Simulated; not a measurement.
GeSe:
```
GeSe
1.0
   11.01484     0.00000     0.00000
    0.00000     3.79019     0.00000
    0.00000     0.00000     4.58926
Ge Se
4 4
Direct
  0.12544   0.25000   0.11773
  0.87456   0.75000   0.88227
  0.37456   0.75000   0.61773
  0.62544   0.25000   0.38227
  0.85119   0.25000   0.51253
  0.14881   0.75000   0.48747
  0.64881   0.75000   0.01253
  0.35119   0.25000   0.98747
```

Relaxed with r²SCAN+D4. Special points in fractions of this cell's reciprocal vectors: Γ (0.000, 0.000, 0.000); X (0.500, 0.000, 0.000); S (0.500, 0.500, 0.000); Y (0.000, 0.500, 0.000); Z (0.000, 0.000, 0.500); U (0.500, 0.000, 0.500); R (0.500, 0.500, 0.500); T (0.000, 0.500, 0.500).

### Question
List the band energies nearest the valence-band maximum at these points for r²SCAN+D4 with spin–orbit coupling (plane waves, PAW).

### Answer
In eV from the valence-band maximum; about four levels below and three above (degenerate sets whole), none deeper than 8.9 eV; points with the same levels are listed once.

| k | below | above |
|---|---|---|
| Γ | -0.96 -0.96 0.00 0.00 | 1.05 1.05 2.60 2.60 |
| X | -0.45 -0.45 -0.45 -0.45 | 2.35 2.35 2.35 2.35 |
| S | -1.72 -1.72 -1.72 -1.72 | 1.70 1.70 1.70 1.70 |
| Y | -1.35 -1.35 -1.35 -1.35 | 1.33 1.33 1.33 1.33 |
| Z | -0.41 -0.41 -0.41 -0.41 | 1.62 1.62 1.62 1.62 |
| U | -0.46 -0.46 -0.46 -0.46 | 1.66 1.66 1.66 1.66 |
| R | -1.45 -1.45 -1.45 -1.45 | 2.81 2.81 2.81 2.81 |
| T | -1.51 -1.51 -1.51 -1.51 | 3.10 3.10 3.10 3.10 |

Space group Pnma. The cell was relaxed with r²SCAN+D4 under the symmetry of its start.

Potentials: the earlier of the program's two PAW sets. The files were generated under PBE; for other functionals the program regenerates the frozen cores, and for LDA and PBEsol the local potential too.
